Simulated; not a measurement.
InPd:
```xyz
2
Lattice="3.2469 0.0000 0.0000 0.0000 3.2469 0.0000 0.0000 0.0000 3.2469" Properties=species:S:1:pos:R:3 pbc="T T T"
In     1.6235     1.6235     1.6235
Pd     0.0000     0.0000     0.0000
```

Relaxed with PBEsol. Special points in fractions of this cell's reciprocal vectors: Γ (0.000, 0.000, 0.000); X (0.000, 0.500, 0.000); M (0.500, 0.500, 0.000); R (0.500, 0.500, 0.500).

Problem. List the band energies nearest the Fermi level at these points for PBEsol (plane waves, PAW).

Solution. In eV from the Fermi level; about four levels below and three above (degenerate sets whole), none deeper than 8.9 eV; points with the same levels are listed once.

```csv
k,below,above
Γ,-3.99 -3.99 -2.39 -2.39 -2.39,4.15 4.15 4.15
X,-3.42 -3.42 -2.47 -1.20,9.66 9.66 9.90
M,-2.81 -2.81 -2.51 -2.51 -1.79,1.50 2.45 9.52
R,-5.09 -5.09 -5.09 -1.75 -1.75 -0.09,3.73 3.73 3.73
```

Space group Pm-3m (CsCl type). The cell was relaxed with PBEsol under the symmetry of its start. The run is not spin-polarised. Scalar-relativistic: spin–orbit coupling is off unless named, which matters more the heavier the elements.

Potentials: the earlier of the program's two PAW sets. The files were generated under PBE; for other functionals the program regenerates the frozen cores, and for LDA and PBEsol the local potential too.
